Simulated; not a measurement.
The relaxed structure here is a generated cell of Ti3Al: the first start was made by placing the elements on the sites of a structure type, and the end was not matched to a known phase here, so it may be hypothetical. Known forms of Ti3Al include space group No. 194.

A relaxed structure of Ti3Al. Computed with PBEsol (plane waves to 420 eV, PAW, scalar-relativistic).

```xyz
8
Lattice="2.5069 1.4473 6.6571 -2.5069 1.4473 6.6571 0.0000 -2.8947 6.6571" Properties=species:S:1:pos:R:3 pbc="T T T"
Al     0.0000     0.0000     6.6549
Al     0.0000     0.0000    13.3163
Ti    -1.6676     0.0027     8.8980
Ti     0.8314    -1.4455     8.8980
Ti     0.8361     1.4428     8.8980
Ti     1.6676    -0.0027    11.0733
Ti    -0.8314     1.4455    11.0733
Ti    -0.8361    -1.4428    11.0733
```

Find the space group and the Wyckoff positions (tolerance 0.01 Å).

Space group R-3, hexagonal axes (No. 148); a = b = 5.0137 Å, c = 19.9713 Å, α = β = 90.00°, γ = 120.00°

```json
[
 {"atom": "Al", "site": "6c", "symmetry": "3.", "x": "0.0000", "y": "0.0000", "z": "0.3332"},
 {"atom": "Ti", "site": "18f", "symmetry": "1", "x": "0.0011", "y": "0.3338", "z": "0.1122"}
]
```

Give the shortest distances between elements (the closest pairs, up to four, under 3.6 Å).

Ti–Ti 2.74 Å; Al–Ti 2.79 Å; Al–Al 2.89 Å.

Volume per atom: 18.12 Å³
Band gap: no gap (metallic)
Density of states at the Fermi level: about 0.93 states/eV/atom (0.05 eV Fermi–Dirac broadening, 11×11×11 k-mesh)

No spin polarisation in the result.

The run could not lose the symmetry of its start: the end is stationary, and may be a saddle point rather than a minimum.
